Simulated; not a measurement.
Al2BiSb (ordering on zincblende): G0W0 against its settings

Al2BiSb as one 4-atom ordering (R3m) on the zincblende lattice, relaxed with r2SCAN; one-shot G0W0 without spin-orbit coupling. No spin polarisation and no zero-point or thermal motion; the cell was built from a prototype and may be hypothetical.

```cif
data_structure
_symmetry_space_group_name_H-M 'P 1'
_symmetry_Int_Tables_number 1
_cell_length_a 7.6742
_cell_length_b 7.6742
_cell_length_c 7.6742
_cell_angle_alpha 33.584
_cell_angle_beta 33.584
_cell_angle_gamma 33.584
_cell_volume 123.19
loop_
_atom_site_label
_atom_site_type_symbol
_atom_site_fract_x
_atom_site_fract_y
_atom_site_fract_z
_atom_site_occupancy
Sb1 Sb 0.99975 0.99975 0.99975 1
Bi1 Bi 0.50020 0.50020 0.50020 1
Al1 Al 0.62689 0.62689 0.62689 1
Al2 Al 0.12316 0.12316 0.12316 1
```

Gaps are read over the mesh points alone. G0W0 values are finite-basis, finite-mesh values.
```tsv
start	potentials	frequency model	mesh	empty bands	screening cutoff (eV)	Kohn-Sham gap (eV)	G0W0 gap (eV)
HSE06	PAW	contour deformation	4×4×4	675	180	1.05	1.26
r2SCAN	PAW	contour deformation	4×4×4	675	180	0.85	1.16
PBE0	PAW	contour deformation	4×4×4	675	180	1.65	1.43
PBE	PAW	contour deformation	6×6×6	200	80	0.40	0.99
```

G0W0 moves the gap on the mesh from 1.05 eV (HSE06) to 1.26 eV (direct at Γ). Renormalisation factors Z lie between 0.76 and 0.79.

Starting from r2SCAN (0.85 eV against HSE06's 1.05 eV) gives 1.16 eV, -0.10 eV from G0W0@HSE06 at the same screening cutoff. Starting from PBE0 (1.65 eV against HSE06's 1.05 eV) gives 1.43 eV, +0.17 eV from G0W0@HSE06 at the same screening cutoff. On these meshes the dielectric constant comes out too large, which adds an error that these runs don't bound. r2SCAN runs take a wave cutoff of 500 eV.

The program warns that the k mesh is coarse for exact exchange in some of these runs, so their gaps aren't converged.

Run times: 4 timed runs behind this (inputs of 4 atoms) needed 43 s to 2.5 min of wall time each, on one NVIDIA H100 GPU, with 2 threads of AMD EPYC 7R13 (Zen 3). The hosts were shared with other jobs. The program was a development build.
